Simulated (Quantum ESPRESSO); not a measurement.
**Band energies of Ag2HgS2**

```
CELL_PARAMETERS angstrom
      4.19811     0.00000     0.00000
      0.00000     7.98015     0.00000
     -2.36036     0.00000     6.40178
ATOMIC_POSITIONS crystal
  S  0.81008 0.87522 0.26529
  S  0.18992 0.12478 0.73471
  S  0.18992 0.37522 0.23471
  S  0.81008 0.62478 0.76529
  Ag 0.61957 0.15010 0.40235
  Ag 0.38043 0.84990 0.59765
  Ag 0.38043 0.65010 0.09765
  Ag 0.61957 0.34990 0.90235
  Hg 0.00000 0.50000 0.50000
  Hg 0.00000 0.00000 0.00000
```

norm-conserving PBEsol (Quantum ESPRESSO, 82 Ry, scalar-relativistic); path ΓYHCEM1AXH1,MDZ,YD; energies in eV from the valence-band maximum.

| k (1/Å) | point | band 66 | band 67 | band 68 | band 69 | band 70 | band 71 | band 72 | band 73 |
|---|---|---|---|---|---|---|---|---|---|
| 0.00 | Γ | -0.77 | -0.43 | -0.15 | -0.08 | 0.00 | 0.35 | 2.19 | 2.40 |
| 0.25 |  | -0.87 | -0.68 | -0.49 | -0.14 | -0.05 | 1.38 | 2.03 | 2.33 |
| 0.49 | Y | -0.82 | -0.79 | -0.79 | -0.18 | -0.18 | 1.67 | 1.67 | 2.30 |
| 0.71 |  | -1.01 | -0.58 | -0.41 | -0.29 | -0.12 | 1.65 | 2.17 | 2.71 |
| 0.94 |  | -1.37 | -0.49 | -0.43 | -0.37 | -0.07 | 2.13 | 2.31 | 2.95 |
| 1.16 | H | -1.25 | -0.69 | -0.65 | -0.30 | -0.16 | 1.94 | 2.40 | 2.68 |
| 1.16 | C | -0.97 | -0.55 | -0.44 | -0.35 | -0.25 | 2.24 | 2.30 | 2.67 |
| 1.36 |  | -0.95 | -0.65 | -0.46 | -0.32 | -0.28 | 2.10 | 2.29 | 2.44 |
| 1.55 | E | -1.20 | -0.66 | -0.66 | -0.27 | -0.27 | 1.97 | 1.97 | 2.28 |
| 1.55 | M1 | -1.16 | -0.81 | -0.81 | -0.23 | -0.23 | 1.67 | 1.67 | 2.74 |
| 1.84 | A | -1.48 | -0.87 | -0.87 | -0.42 | -0.42 | 2.16 | 2.16 | 2.51 |
| 2.04 |  | -1.43 | -0.87 | -0.87 | -0.38 | -0.38 | 1.97 | 1.97 | 2.91 |
| 2.23 | X | -1.39 | -1.00 | -1.00 | -0.25 | -0.25 | 1.83 | 1.83 | 3.44 |
| 2.23 | H1 | -1.25 | -0.69 | -0.65 | -0.30 | -0.16 | 1.94 | 2.40 | 2.68 |
| 2.84 | M | -1.16 | -0.81 | -0.81 | -0.23 | -0.23 | 1.67 | 1.67 | 2.74 |
| 2.97 |  | -1.26 | -0.70 | -0.70 | -0.19 | -0.19 | 1.94 | 1.94 | 2.97 |
| 3.11 |  | -1.35 | -0.60 | -0.60 | -0.21 | -0.21 | 2.31 | 2.31 | 3.25 |
| 3.24 |  | -1.40 | -0.51 | -0.51 | -0.27 | -0.27 | 2.45 | 2.45 | 3.27 |
| 3.37 |  | -1.06 | -0.46 | -0.46 | -0.34 | -0.34 | 2.30 | 2.30 | 2.73 |
| 3.51 | D | -0.78 | -0.54 | -0.54 | -0.37 | -0.37 | 2.30 | 2.30 | 2.37 |
| 3.67 |  | -0.85 | -0.56 | -0.56 | -0.28 | -0.28 | 1.98 | 1.98 | 2.78 |
| 3.83 |  | -1.00 | -0.71 | -0.71 | -0.16 | -0.16 | 1.87 | 1.87 | 3.14 |
| 4.00 | Z | -1.15 | -0.78 | -0.78 | -0.12 | -0.12 | 1.89 | 1.89 | 3.29 |
| 4.00 | Y | -0.82 | -0.79 | -0.79 | -0.18 | -0.18 | 1.67 | 1.67 | 2.30 |
| 4.13 |  | -0.84 | -0.67 | -0.67 | -0.24 | -0.24 | 1.78 | 1.78 | 2.38 |
| 4.39 | D | -0.78 | -0.54 | -0.54 | -0.37 | -0.37 | 2.30 | 2.30 | 2.37 |

The PBEsol gap is direct, 0.35 eV at Γ.

Spin-orbit coupling is left out, which matters for elements this heavy: edges can move by tenths of an eV. So small a PBEsol gap in heavy elements may be inverted, where one-shot corrections to single bands mislead.

Geometry of the Materials Project entry, not relaxed at this level.
